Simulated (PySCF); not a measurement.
A molecule has these computed properties:

| Property | Value |
|---|---|
| orbital gap (B3LYP/def2-TZVPD, PySCF; gas phase, geometry PBE-D3(BJ)/def2-TZVP) | 5.90 eV |
| mean static polarisability (PBE0/def2-TZVPD, PySCF; gas phase, geometry PBE-D3(BJ)/def2-TZVP) | 46.6 bohr³ |
| highest occupied level (B3LYP/def2-TZVPD, PySCF; gas phase, geometry PBE-D3(BJ)/def2-TZVP) | -6.59 eV |
| dipole moment (B3LYP/def2-TZVPD, PySCF; gas phase, geometry PBE-D3(BJ)/def2-TZVP) | 0.44 D |
| mean static polarisability (B3LYP/def2-TZVPD, PySCF; gas phase, geometry PBE-D3(BJ)/def2-TZVP) | 47.0 bohr³ |
| highest occupied level (PBE0/def2-TZVPD, PySCF; gas phase, geometry PBE-D3(BJ)/def2-TZVP) | -6.77 eV |
| orbital gap (PBE0/def2-TZVPD, PySCF; gas phase, geometry PBE-D3(BJ)/def2-TZVP) | 6.36 eV |
| dipole moment (PBE0/def2-TZVPD, PySCF; gas phase, geometry PBE-D3(BJ)/def2-TZVP) | 0.44 D |

Problem. To which candidate do these values belong?
(A) HIMg (SMILES [MgH][I])
(B) HFMg (SMILES [F][MgH])
(C) ClFMg (SMILES [F][Mg][Cl])
(D) CH4Mg (SMILES [CH3][MgH])

Solution. D, CH4Mg (SMILES [CH3][MgH]). The others differ: ClFMg (SMILES [F][Mg][Cl]) has dipole moment 0.06 D (PBE0/def2-TZVPD, PySCF; gas phase, geometry B3LYP-D3(BJ)/def2-TZVP) and mean static polarisability 33.5 bohr³ (PBE0/def2-TZVPD, PySCF; gas phase, geometry B3LYP-D3(BJ)/def2-TZVP); HIMg (SMILES [MgH][I]) has dipole moment 1.33 D (PBE0/def2-TZVPD, PySCF; gas phase, geometry B3LYP-D3(BJ)/def2-TZVP) and mean static polarisability 66.5 bohr³ (PBE0/def2-TZVPD, PySCF; gas phase, geometry B3LYP-D3(BJ)/def2-TZVP); HFMg (SMILES [F][MgH]) has dipole moment 1.51 D (B3LYP/def2-TZVPD, PySCF; gas phase, geometry r2SCAN-D4/def2-TZVPD) and mean static polarisability 27.2 bohr³ (B3LYP/def2-TZVPD, PySCF; gas phase, geometry r2SCAN-D4/def2-TZVPD).
